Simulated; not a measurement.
Relaxed-ion elastic tensor of GdN (CsCl type, Pm-3m) in GPa (Voigt order), PBEsol (plane waves, PAW); density 10.67 g/cm³, 13.33 Å³ per atom.

```
  422   25.2   25.2    0.0    0.0    0.0
 25.2    422   25.2    0.0    0.0    0.0
 25.2   25.2    422    0.0    0.0    0.0
  0.0    0.0    0.0  -58.5    0.0    0.0
  0.0    0.0    0.0    0.0  -58.5    0.0
  0.0    0.0    0.0    0.0    0.0  -58.5
```

Question: Is the crystal mechanically stable?

Answer: No: the smallest eigenvalue of C is -58.5 GPa.

A made-up cell: these elements were put on the sites of a structure type; neither database checked (COD, Materials Project) lists it. COD files the formula under space group No. 225. Its standing as an ambient phase is unchecked. The cell was relaxed with PBEsol under the symmetry of its start. At this level the phase is mechanically unstable. Spin order of the final state: ferromagnetic, chosen from 3 collinear starts compared on coarse meshes (ties went to the first, and starts can fall back to one state), not a proven ground state. Caveat: open 4f shells can settle in a state that is not the lowest. No Hubbard U is applied. As this level gives no gap, shear constants depend on the k-mesh and smearing (Fermi–Dirac, 0.1 eV here). Scalar-relativistic: spin–orbit coupling is off unless named, which matters more the heavier the elements.

Potentials: the earlier of the program's two PAW sets. The files were generated under PBE; for other functionals the program regenerates the frozen cores, and for LDA and PBEsol the local potential too.
